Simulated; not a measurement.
**Question.** Monolayer Hf2F2N (M2XT2 MXene (fcc sites)-type, P-3m1 in the vacuum cell, 5 atoms) is relaxed with r²SCAN+D4 in a plane-wave PAW code. What in-plane lattice and thickness result?

**Answer.** a = 3.239 Å; 4.92 Å between the outermost nuclei.

Electronic character: metallic. Work function: 2.99 eV. Gap with spin–orbit coupling: none. Bader charges: F -0.82, Hf +1.86, N -2.08 e.

The layer was typed in or built on a layer type; whether it exists free-standing was not checked. The cell was relaxed with r²SCAN+D4 under the symmetry of its start; whether a distortion lowers the energy is not shown. The workflow began spin-polarised and lost its moments. Scalar-relativistic: spin–orbit coupling is off unless named, which matters more the heavier the elements.

Potentials: the later of the program's two PAW sets.
